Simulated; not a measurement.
A starting guess for Re:

```yaml
crystal:
  lattice:
    - [2.76100, 0.00000, 0.00000]
    - [-1.38050, 2.39110, 0.00000]
    - [0.00000, 0.00000, 17.82400]
  atoms:
    - { symbol: Re, position: [0.00000, 0.00000, 0.62500] }
    - { symbol: Re, position: [0.33333, 0.66667, 0.75000] }
    - { symbol: Re, position: [0.00000, 0.00000, 0.87500] }
    - { symbol: Re, position: [0.33333, 0.66667, 0.00000] }
    - { symbol: Re, position: [0.00000, 0.00000, 0.12500] }
    - { symbol: Re, position: [0.33333, 0.66667, 0.25000] }
    - { symbol: Re, position: [0.00000, 0.00000, 0.37500] }
    - { symbol: Re, position: [0.66667, 0.33333, 0.50000] }
```

**Question.** What pressure and largest force component does DFT-PBEsol with PAW potentials find here?

**Answer.** -4.1 GPa and 0.08 eV/Å.

**Question.** Cell and atoms are relaxed under the start's symmetry. What changes?

**Answer.** The volume shrinks by 1.1 % and the energy changes by -2 meV/atom; space group P-6m2. Structure at the end of this first relaxation, on a coarse k-mesh:
```yaml
crystal:
  lattice:
    - [2.75045, 0.00000, 0.00000]
    - [-1.37522, 2.38196, 0.00000]
    - [0.00000, 0.00000, 17.77101]
  atoms:
    - { symbol: Re, position: [0.00000, 0.00000, 0.62507] }
    - { symbol: Re, position: [0.33333, 0.66667, 0.74976] }
    - { symbol: Re, position: [0.00000, 0.00000, 0.87494] }
    - { symbol: Re, position: [0.33333, 0.66667, 0.00000] }
    - { symbol: Re, position: [0.00000, 0.00000, 0.12506] }
    - { symbol: Re, position: [0.33333, 0.66667, 0.25024] }
    - { symbol: Re, position: [0.00000, 0.00000, 0.37493] }
    - { symbol: Re, position: [0.66667, 0.33333, 0.50000] }
```

The start of the workflow was typed in or built on a structure type; neither database checked (COD, Materials Project) lists it. It is not the phase usual at ambient conditions (space group No. 194). The PBEsol relaxation kept the symmetry of its start; whether a distortion lowers the energy is not shown. The run is not spin-polarised. Spin–orbit coupling is left out wherever it is not named.

Potentials: the later of the program's two PAW sets.
